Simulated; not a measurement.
## Property card for VO₂

VO$_{2}$:
```yaml
crystal:
  lattice:
    - [4.54111, 0.00000, 0.00000]
    - [0.00000, 4.54111, 0.00000]
    - [0.00000, 0.00000, 2.83159]
  atoms:
    - { symbol: V, position: [0.00000, 0.00000, 0.00000] }
    - { symbol: V, position: [0.50000, 0.50000, 0.50000] }
    - { symbol: O, position: [0.30027, 0.30027, 0.00000] }
    - { symbol: O, position: [0.69973, 0.69973, 0.00000] }
    - { symbol: O, position: [0.19973, 0.80027, 0.50000] }
    - { symbol: O, position: [0.80027, 0.19973, 0.50000] }
```
The run is spin-polarised; directions of the spins, atom by atom: ↓ ↓ 0 0 0 0.

Space group P4_2/mnm (No. 136), rutile; conventional cell a = b = 4.541 Å, c = 2.832 Å, α = β = γ = 90.00°.

Method: r²SCAN in a plane-wave PAW code. The cell and atoms are relaxed at this level. Other levels are named where they apply.

Cell and energy:

```json
{
  "volume_per_atom": "9.73 Å³",
  "density": "4.72 g/cm³",
  "Formation energy from the elements (no fitted shifts)": "-2.59 eV/atom"
}
```

Electronic structure:

```json
{
 "electronic_character": "metallic (no gap)",
 "Density of states at the Fermi level": "0.43 states/eV per atom (mean over ±0.08 eV)"
}
```

Magnetism:

```json
{
  "magnetic_order": "ferromagnetic",
  "net_moment": "0.33 μB per atom"
}
```

Mechanics:

```json
{
 "Bulk modulus (Birch–Murnaghan fit)": "237 GPa",
 "Pressure derivative B′": "6.0"
}
```

Charges:

```json
{
 "bader_charges": "V +2.20, O -1.10 e"
}
```

This is a known high-temperature phase of the composition, computed here at zero pressure and temperature. Symmetry was held in the r²SCAN relaxation; whether a distortion lowers the energy is not shown. Magnetic state: ferromagnetic, chosen from 5 collinear starts compared on coarse meshes (ties went to the first, and starts can fall back to one state), not a proven ground state. Other orbital occupations within this spin state were not tried. No Hubbard U is applied. Real rutile VO₂ is a paramagnetic metal, so the metallic character agrees with experiment, while the ferromagnetic order is a result of this level. The references are the lowest solids computed at this level, not always the standard phases (solids in place of the gases).

Potentials: the earlier of the program's two PAW sets. The files were generated under PBE; for other functionals the program regenerates the frozen cores, and for LDA and PBEsol the local potential too.
